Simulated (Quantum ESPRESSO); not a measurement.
```
Li3S4Sb
1.0
   -2.81389     2.81389     5.47154
    2.81389    -2.81389     5.47154
    2.81389     2.81389    -5.47154
Li Sb S
3 1 4
Direct
  0.50000   0.50000   0.00000
  0.75000   0.25000   0.50000
  0.25000   0.75000   0.50000
  0.00000   0.00000   0.00000
  0.63487   0.11461   0.00000
  0.88539   0.88539   0.52026
  0.11461   0.63487   0.00000
  0.36513   0.36513   0.47974
```
Geometry: a computed entry of the Materials Project; it was not checked against measured cells. It is Li3SbS4 in I-42m; whether this form has been observed was not checked. Stability against distortions was not tested. Forces on the atoms reach 0.13 eV/Å at this level.

A lattice sum over point charges, one formal value an element (Li +1, Sb +5, S -2), with no Sternheimer factor, costs far less than a self-consistent run. Taken along the main axis of each site's self-consistent tensor, it gives:

```json
[
 {"site": "S (atoms 5, 6, 7, 8)", "V along that axis, point charges (a.u.)": "0.088"}
]
```

Question: How do the values of a PBE PAW density (pw.x of a modified build of Quantum ESPRESSO, JTH datasets) with the all-electron reconstruction of Petrilli and co-workers compare?

Answer: 
```tsv
site	Vzz, PAW (a.u.)	PAW over point charges
S	2.059	23
```
  Cores are frozen. Against all-electron runs on small test molecules, this scheme's |Vzz| missed by −3 % on S.
